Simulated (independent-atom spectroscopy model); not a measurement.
**Angle-resolved photoemission from 9.3 nm C on SiO₂**

Model calculation of the angle-resolved photoelectron peak ratio of a uniform film on a substrate, with effective attenuation lengths from TPP-2M inelastic mean free paths (nominal band gaps) corrected for elastic scattering by the single-scattering albedo, Dirac-Hartree-Slater cross sections, magic-angle geometry in the dipole approximation. Angles are from the surface normal. Film C (2.01 g/cm³) on SiO₂ (2.2 g/cm³), photon energy 1486.7 eV, peaks C 1s (film) and O 1s (substrate).

Attenuation lengths: 2.89 nm for the film peak in the film, 2.38 nm for the substrate peak in the film and 2.59 nm in the substrate.

The ratio is R = R∞·[1 − exp(−d/(L_f cos θ))]/exp(−d/(L_s cos θ)), with L_f and L_s the first two lengths and R∞ = 0.8677 the ratio of the bulk signals, which holds the third.

```tsv
emission angle (°)	film/substrate ratio
0	41.1
10	43.8
20	53.2
30	76.4
40	139
45	213
```
